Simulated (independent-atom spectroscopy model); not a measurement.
**Angle-resolved photoemission from 7.5 nm InP on Si**

Simulated: angle-resolved photoelectron peak ratio of a uniform film on a substrate, with effective attenuation lengths from TPP-2M inelastic mean free paths (nominal band gaps) corrected for elastic scattering by the single-scattering albedo, Dirac-Hartree-Slater cross sections, magic-angle geometry in the dipole approximation. Angles are from the surface normal. Film InP (4.73 g/cm³) on Si (2.33 g/cm³), photon energy 1253.6 eV, peaks In 3d5/2 (film) and Si 2s (substrate).

Attenuation lengths: 1.62 nm for the film peak in the film, 2.09 nm for the substrate peak in the film and 2.33 nm in the substrate.

The ratio is R = R∞·[1 − exp(−d/(L_f cos θ))]/exp(−d/(L_s cos θ)), with L_f and L_s the first two lengths and R∞ = 4.102 the ratio of the bulk signals, which holds the third.

```csv
emission angle (°),film/substrate ratio
0,146
10,155
20,184
30,256
```
